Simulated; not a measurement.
ZrSe₂:
```yaml
crystal:
  lattice:
    - [3.79746, 0.00000, 0.00000]
    - [-1.89873, 3.28870, 0.00000]
    - [0.00000, 0.00000, 6.26187]
  atoms:
    - { symbol: Zr, position: [0.00000, 0.00000, 0.00000] }
    - { symbol: Se, position: [0.33333, 0.66667, 0.24976] }
    - { symbol: Se, position: [0.66667, 0.33333, 0.75024] }
```

Relaxed with r²SCAN+D4.

### Question
Map the valence electron density (e/Å³), cut off at 1 on the plane through (0.000, 0.000, 0.000) spanned by u = [0, 0, 1] and v = [1, -1, 0] in lattice vectors, from r²SCAN+D4 (plane waves, PAW).

### Answer
x is the fraction of u, y of v (the angle between them is 90°; rows are the nearest grid lines); atoms in the plane: Zr at (0.00, 0.00), Se at (0.25, 0.33), Se at (0.75, 0.67).
```
|99999410000000000000000001499999|
|99999310000000000000000001499999|
|99994210000000000000000111259999|
|99842110000000000000011222346999|
|21110000000000000011235565543322|
|11000000000000000012468998754221|
|10000000000000000136999999985321|
|10000000000000000147999999996321|
|10000000000000001248999999996321|
|10000000000000000136999999985321|
|10000000000000000124799999964211|
|11111222221100000011234554332111|
|11123345543211000000112222211111|
|11246999999742100000000000000001|
|12358999999963100000000000000001|
|12369999999984210000000000000001|
|12369999999974100000000000000001|
|12358999999963100000000000000001|
|12245789986421000000000000000011|
|22334556553211000000000000001112|
|99964322211000000000000001124899|
|99995211100000000000000001249999|
|99999410000000000000000001399999|
|99999410000000000000000001499999|
```
Scale: ten equal steps from 0.010 (start of '0') to 1.00 (end of '9'), in the order '0123456789'; x runs from 0.000 to 1.00, y from 0.000 (bottom) to 1.00 (top).

The density is the valence pseudo-density with augmentation charge, so density and ELF within about 1 Å of a nucleus are not all-electron values.

Space group P-3m1 (CdI2 type). The cell was relaxed with r²SCAN+D4 under the symmetry of its start; phonons on a q-mesh show no instability. No spin polarisation was allowed.

Potentials: the later of the program's two PAW sets.
